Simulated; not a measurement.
TiAl2 in space group I4_1/amd (No. 141; Ti on 8e, Al on 8e, Al on 8e) at seven volumes, DFT-r²SCAN with PAW potentials, shape and atoms relaxed at each. One row is withheld.

```
V (Å³/atom)  P (GPa)
-----------  -------
14.291         13.34
14.762          8.22
15.234             ?
15.705          0.00
16.176         -3.27
16.647         -6.09
17.118         -8.51
```

Problem. Fit the shown pressures and predict the withheld one.

Solution. Third-order Birch–Murnaghan: P = (3/2)B₀(x^(7/2) − x^(5/2))[1 + (3/4)(B′ − 4)(x − 1)] with x = (V₀/V)^(2/3). Least squares on the six rows gives V₀ = 15.705 Å³/atom, B₀ = 117.3 GPa, B′ = 3.97. At V = 15.234, x = 1.0205 and P = 3.79 GPa. The run itself gave 3.80 GPa.

The workflow started from a Materials Project entry (that database holds measured and hypothetical structures alike); the Crystallography Open Database copy checked does not list it. COD files the formula under space group No. 65. The structure is the ordered HfGa2 type known for TiAl2, a slightly distorted superstructure of fcc. Whether it is the stable phase at ambient conditions was not checked. Symmetry was held in the r²SCAN relaxation; whether a distortion lowers the energy is not shown. The run is not spin-polarised.

Potentials: the later of the program's two PAW sets.
